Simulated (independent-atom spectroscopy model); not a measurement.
Calculated: angle-resolved photoelectron peak ratio of a uniform film on a substrate, with effective attenuation lengths from TPP-2M inelastic mean free paths (nominal band gaps) corrected for elastic scattering by the single-scattering albedo, Dirac-Hartree-Slater cross sections, magic-angle geometry in the dipole approximation. Angles are from the surface normal. Film Al₂O₃ (3.48 g/cm³) on MgO (3.58 g/cm³), photon energy 1486.7 eV, peaks Al 2s (film) and Mg 1s (substrate).

Attenuation lengths: 2.95 nm for the film peak in the film, 0.584 nm for the substrate peak in the film and 0.545 nm in the substrate.

Q: The model is R = R∞·[1 − exp(−d/(L_f cos θ))]/exp(−d/(L_s cos θ)), with L_f and L_s the lengths of the film and substrate peaks in the film, and R∞ = 0.2742 the ratio of the two bulk signals. How thick is the film?

| emission angle (°) | film/substrate ratio |
| --- | --- |
| 0 | 6.24 |
| 10 | 6.68 |
| 20 | 8.28 |
| 30 | 12.3 |
| 40 | 23.3 |
| 45 | 36.8 |
| 50 | 66.2 |
| 55 | 142 |

A: d = 2.2 nm. At normal emission 1 − exp(−d/L_f) = 0.526 and exp(−d/L_s) = 0.0231, which gives R ≈ 6.24.
